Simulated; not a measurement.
MoP (WC type, space group P-6m2)

```xyz
2
Lattice="3.2350 0.0000 0.0000 -1.6175 2.8016 0.0000 0.0000 0.0000 3.1816" Properties=species:S:1:pos:R:3 pbc="T T T"
Mo     0.0000     0.0000     0.0000
P      1.6175     0.9339     1.5908
```

In this cell atom 1 (Mo, nearest neighbour P at 2.453 Å; its periodic images, 3.2 Å or more away, move with it) is moved by s along Cartesian [110], unit vector (0.707, 0.707, 0.000); all other atoms and the cell stay fixed.

Method: r2SCAN (plane waves to 500 eV, PAW, scalar-relativistic). k mesh 13×13×12 (Γ-centred), Fermi-Dirac smearing 0.05 eV. The energy includes the smearing's −TS. With partly filled bands, energies and forces of such displacements shift with the k mesh and the smearing. MoP is run without spin polarisation. MoP was relaxed with its symmetry unable to fall. ΔE is measured from the undisplaced structure. The last digit holds for this mesh only.

| s (Å) | ΔE (meV/cell) |
|---|---|
| -0.490 | 1371.8 |
| -0.392 | 941.3 |
| -0.294 | 558.5 |
| -0.196 | 258.4 |
| -0.098 | 66.5 |
| 0.000 | 0.0 |
| 0.098 | 70.5 |
| 0.196 | 291.5 |
| 0.294 | 668.8 |
| 0.392 | 1198.2 |
| 0.490 | 1859.9 |

Question: What force constant k = d²E/ds² at s = 0 does the table give?

Answer: 14 eV/Å². It is the second difference of the nearest points, corrected with the next pair.

Question: With k = 14.36 eV/Å² from the forces, is the well harmonic out to s = 0.490 Å?

Answer: ½ks² = 1724 meV/cell against the computed 1860 meV/cell, so the well is stiffer than harmonic there.

(A displaced cell: forces are minus the slopes of the energy, force constants its curvatures, and phonons follow from these.)
